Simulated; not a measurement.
input.yaml:

```yaml
crystal:
  lattice:
    - [5.4594727166, -0.0370478098, 0.036042571]
    - [-2.7618207028, 4.7836137786, 0.0]
    - [0.0600239205, 0.0346548266, 6.5748597775]
  atoms:
    - { symbol: Pa, position: [0.3363301384, 0.6681684309, 0.2010622889], spin: 1.86 }
    - { symbol: Pa, position: [0.6636698616, 0.3318382924, 0.7989377111], spin: 1.86 }
    - { symbol: Te, position: [0.0, -6.5204e-06, 0.0] }
    - { symbol: Te, position: [0.3368336894, 0.6684167433, 0.6897184264] }
    - { symbol: Te, position: [0.6631663106, 0.3315830538, 0.3102815736] }
basis:
  ecutwfc: 420
  ecutrho_ratio: 4
kpoints:
  mp_grid: { grid: [6, 6, 4] }
hamiltonian:
  xc: pbe
  hubbard: { sites: [{ species: Pa, l: f, u_eff: 3.0 }] }
scf:
  occupations: { method: gaussian, width: 0.05 }
  lower_state_search: "off"
output:
  forces: true
  stress: true
  eigenvalues: true
  populations: true
magnetization:
  spin_polarized: true
relax:
  f_tol: 0.01
  max_steps: 40
  cell: { stress_tol: 0.1, fix: [volume] }
checkpoint:
  read: start.run
```

The folder start.run holds the converged state of an earlier run on the same cell; the run starts from that state's density and uses only the symmetry operations that the state has.

This is a trial structure made by placing the elements on a prototype's sites, so it needn't be the stable form.

Question: Before reading the output: what should come out?

Answer: Energy lowered by 0.1 meV/atom, pressure -0.2 GPa, gap on the mesh zero (metallic), site spin moments Pa 1.68; Te -0.06, -0.05 μB (PBE+U, scalar-relativistic).

The output:

```
Te: projections on atomic orbitals take those of the free atom [Kr] 4d10 5s2 5p4, of charge +0.00 (hamiltonian.pseudopotentials.projection_atoms); the dataset's partial waves leave at most 7.8e-6 of an orbital's norm unspanned inside its sphere
band count auto-derived: 55 (N_el = 74.0; filled up to band 37; 47 by the electrons, moments and atoms)
Pseudopotentials: kind: paw
Pseudopotential: Pa, paw, valence charge 13, recommended cutoff 420 eV (normal), Pa.paw
Pseudopotential: Te, paw, valence charge 16, recommended cutoff 420 eV (normal), Te.paw
Crystal: 5 atoms, lattice volume = 171.023 Å³
Basis set: ecut = 420 eV, 3331 PW (Γ), exchange–correlation on 80×80×90 points (8 copies of the dense FFT grid, shifted against one another)
Bands: 55, of which v1, the nominal top of the filled ones, is band 37 counted from 1 (36 counted from 0)
Symmetry: 4 space group operations
Space group: C2/m (ITA 12), of the structure as read, at distance tolerance 5.6e-5 Å
Magnetic group: BNS 12.58 (UNI 65), of the structure as read, at distance tolerance 5.6e-5 Å
k-points: 47 of 144
Initial density: read from a saved state, or passed on in memory by an earlier SCF of this step, an earlier step, the calling program or the single point that the run made first, carried with its atoms to this geometry
Starting moments: Σ|m| = 3.72 μB on 2 of 5 sites; this step starts from the density that it was given
Initial wavefunctions: pseudopotential atomic-orbital guess
Functional: x = pbe(κ = 0.804, μ = 0.21951), c = pbe(β = 0.06672)
iter 1 solved again at ethr=4.84e-7 eV; its pass at ethr=3.10e-3 eV (dr2=3.58e-4 eV) is discarded
```

SCF trace (energy estimate counted from the last row; the run made several SCF loops, for ionic steps, more bands or searches for a lower state, numbered loop.iteration):
```tsv
iteration	ΔE (eV)	density residual (eV)	M (μB)
1.1	6.3e-04	6.47e-4	4.000
1.2	5.9e-04	3.98e-4	4.000
1.3	4.8e-04	1.35e-5	4.000
1.4	3.8e-04	1.05e-5	4.000
1.5	3.5e-04	9.57e-7	4.000
1.6	3.5e-04	3.63e-7	4.000
1.7	3.4e-04	9.57e-7	4.000
1.8	3.3e-04	3.43e-7	4.000
1.9	3.3e-04	2.49e-7	4.000
1.10	3.2e-04	2.26e-7	4.000
1.11	3.2e-04	4.43e-8	4.000
1.12	3.2e-04	2.86e-8	4.000
1.13	3.1e-04	1.98e-8	4.000
…	…	…	…
4.10	0.000	1.09e-9	4.000
4.11	0.000	1.67e-10	4.000
4.12	0.000	2.56e-10	4.000
4.13	0.000	7.47e-11	4.000
```

```
SCF converged after 13 iterations
Magnetization: 3.9999 μB (38.9999 up, 35.0001 down)
Absolute magnetization: 4.3930 μB (∫|ρ↑−ρ↓|, with the PAW one-centre terms)
Per-site moments (μB) at R_I (Å): [(1.68382, 1.32776), (1.68382, 1.32776), (-0.06215, 1.38967), (-0.05282, 1.32776), (-0.05282, 1.32776)]
Free energy (F): -48236.320015 eV
E sigma→0 (E₀):  -48236.319027 eV
Entropy (-TS):   -0.001976 eV (-0.395 meV/atom)
Fermi energy:    11.268886 eV
--- Forces (eV/Å), atoms counted from 1 ---
  atom   1  Pa    -0.00000652    -0.00000376     0.00205886
  atom   2  Pa     0.00000652     0.00000376    -0.00205886
  atom   3  Te     0.00000000     0.00000000     0.00000000
  atom   4  Te     0.00024034     0.00013876    -0.00175518
  atom   5  Te    -0.00024034    -0.00013876     0.00175518
--- Stress (GPa, compression-positive) ---
       -0.172061      -0.011544       0.013427
       -0.011544      -0.158731       0.007752
        0.013419       0.007748      -0.171686
  P = ⅓ Tr σ = -0.1675 GPa (-1.675 kbar)
--- Band table (eV; the first three rows and the last of 94) ---
  k-point 0 ↑: bands = ["-30.9377", "-30.9225", "-25.4553", "-25.4551", "-25.4395", "-25.4390", "-25.4385", "-25.4383", "-25.4309", "-25.4308", "-25.4294", "-25.4292", "-25.2965", "-25.2951", "-25.2571", "-25.2560", "-25.2416", "-7.8061", "-7.7792", "-7.7214", "-7.6470", "-7.6263", "-7.5515", "-0.8981", "0.1975", "0.9425", "6.9626", "6.9793", "7.8534", "7.9182", "8.2360", "8.2982", "9.4498", "9.5511", "10.0482", "10.0896", "10.3473", "10.9118", "11.2338", "11.6567", "12.1383", "12.4060", "13.0506", "13.2274", "13.3624", "13.4177", "13.5900", "13.6022", "13.6270", "13.6335", "13.8550", "13.8695", "13.9466", "14.0273", "14.0624"]
  k-point 1 ↑: bands = ["-30.9374", "-30.9227", "-25.4560", "-25.4550", "-25.4394", "-25.4389", "-25.4385", "-25.4384", "-25.4308", "-25.4307", "-25.4295", "-25.4292", "-25.2965", "-25.2951", "-25.2571", "-25.2560", "-25.2416", "-7.7872", "-7.7734", "-7.7144", "-7.6524", "-7.6353", "-7.5866", "-0.7099", "0.1338", "1.0310", "6.8112", "6.8201", "7.3753", "8.0423", "8.0430", "8.1785", "9.2368", "9.3946", "9.6200", "10.1055", "10.5293", "10.8373", "11.2667", "11.8695", "12.1989", "13.0787", "13.2865", "13.4003", "13.4793", "13.5627", "13.5716", "13.6372", "13.7347", "13.8563", "13.9273", "14.0322", "14.0585", "14.0990", "14.6084"]
  k-point 2 ↑: bands = ["-30.9371", "-30.9229", "-25.4564", "-25.4551", "-25.4392", "-25.4387", "-25.4387", "-25.4385", "-25.4308", "-25.4307", "-25.4295", "-25.4293", "-25.2965", "-25.2951", "-25.2571", "-25.2560", "-25.2416", "-7.7670", "-7.7577", "-7.7027", "-7.6597", "-7.6585", "-7.6212", "-0.4324", "-0.0299", "1.1447", "6.6883", "6.7005", "6.7729", "7.8928", "8.1179", "8.1626", "8.9080", "9.3945", "9.5960", "10.1432", "10.6287", "10.8198", "11.3227", "11.9199", "12.1966", "13.2756", "13.3480", "13.5102", "13.5473", "13.6025", "13.7057", "13.7875", "13.8074", "13.9615", "13.9822", "14.0389", "14.1473", "14.2059", "14.9266"]
  k-point 46 ↓: bands = ["-30.0201", "-30.0146", "-25.4675", "-25.4670", "-25.4500", "-25.4493", "-25.4488", "-25.4484", "-25.4438", "-25.4427", "-25.4416", "-25.4412", "-25.3097", "-25.3086", "-25.2697", "-25.2668", "-25.2522", "-7.0821", "-7.0658", "-7.0412", "-6.9226", "-6.7699", "-6.6583", "0.2564", "0.4051", "0.4150", "5.9754", "7.0924", "7.8447", "7.8764", "7.9080", "8.6333", "9.4373", "9.8160", "10.1003", "12.6502", "12.6976", "13.1132", "13.3790", "13.4813", "13.6748", "14.0120", "14.1521", "14.2286", "14.2529", "14.2640", "14.3596", "14.3977", "14.4365", "14.5234", "14.6669", "14.6836", "14.7517", "14.9624", "15.1784"]
--- Relaxed structure (3 steps of the walk, 3 accepted, 1 SCFs on fresh bases) ---
  F+E_penalty+E_count = -48236.32001532 eV   max|allowed force component| = 2.059e-3 eV/Å   (the final SCF, on the basis selected at the relaxed cell)
  cell:  # Å, volume = 171.0226 Å³
    - [5.45789, -0.04042, 0.03921]
    - [-2.76395, 4.78730, 0.00000]
    - [0.06382, 0.03685, 6.57415]
  atoms:
    - { symbol: Pa, position: [0.33556, 0.66778, 0.20008] }
    - { symbol: Pa, position: [0.66444, 0.33222, 0.79992] }
    - { symbol: Te, position: [0.00000, 0.00000, 0.00000] }
    - { symbol: Te, position: [0.33843, 0.66921, 0.68962] }
    - { symbol: Te, position: [0.66157, 0.33079, 0.31038] }
--- Löwdin populations: 5 sites ---
  site symbol       q [e]    m [muB]
     0     Pa     12.9500     2.1418
     1     Pa     12.9500     2.1418
     2     Te     16.0736    -0.1095
     3     Te     15.9385    -0.1057
     4     Te     15.9385    -0.1057
```

With a Hubbard U or exact exchange the result depends on the state in which the open shell ends, and a lower one can't be excluded. For elements this heavy, spin–orbit coupling would shift levels and gaps; it isn't included here. Site moments are of spin, integrated over atomic spheres. Outside insulating oxides and halides a U of this size tends to overlocalise the f electrons and swell the cell by several per cent or more; the magnetism that it makes in a metal isn't a prediction either. No antiparallel order was tried.

Of two timed runs behind this (inputs of 5 atoms), the shorter took 2.4 min of wall time and the longer 3.5 min, on 4 threads (processor not recorded). For example: PBE+U fixed-volume relaxation, 3.5 min. The program was a development build.
